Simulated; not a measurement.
MgCdS$_{2}$ in space group P3m1 (No. 156; Cd on 1b, S on 1b, Mg on 1c, S on 1c) at seven volumes, the unnamed program at the PBEsol level (PAW), shape and atoms relaxed at each. One row is withheld.

```
V (Å³/atom)  P (GPa)  gap on the k-mesh (eV)
-----------  -------  ----------------------
21.505          6.81                    2.17
22.214             ?                       ?
22.923          1.93                    1.99
23.632          0.00                    1.90
24.341         -1.64                    1.82
25.050         -3.04                    1.74
25.759         -4.24                    1.66
```

Fit the shown pressures and predict the withheld one.

Third-order Birch–Murnaghan: P = (3/2)B₀(x^(7/2) − x^(5/2))[1 + (3/4)(B′ − 4)(x − 1)] with x = (V₀/V)^(2/3). Least squares on the six rows gives V₀ = 23.634 Å³/atom, B₀ = 59.08 GPa, B′ = 4.23. At V = 22.214, x = 1.0422 and P = 4.17 GPa. The run itself gave 4.17 GPa.

Do the same for the gap.

A parabola in y = ln(V/V₀) gives E_g = 1.90 + (-2.8)y + (0)y² eV; at y = -0.0620 that is 2.08 eV. The run gave 2.07 eV.

The start of the workflow was typed in or built on a structure type; neither database checked (COD, Materials Project) lists it. Whether it is the stable phase at ambient conditions was not checked. The cell was relaxed with PBEsol under the symmetry of its start; whether a distortion lowers the energy is not shown. The volume moved by 22 % from the start of the relaxation. Spin–orbit coupling is left out wherever it is not named.

Potentials: the earlier of the program's two PAW sets. The files were generated under PBE; for other functionals the program regenerates the frozen cores, and for LDA and PBEsol the local potential too.
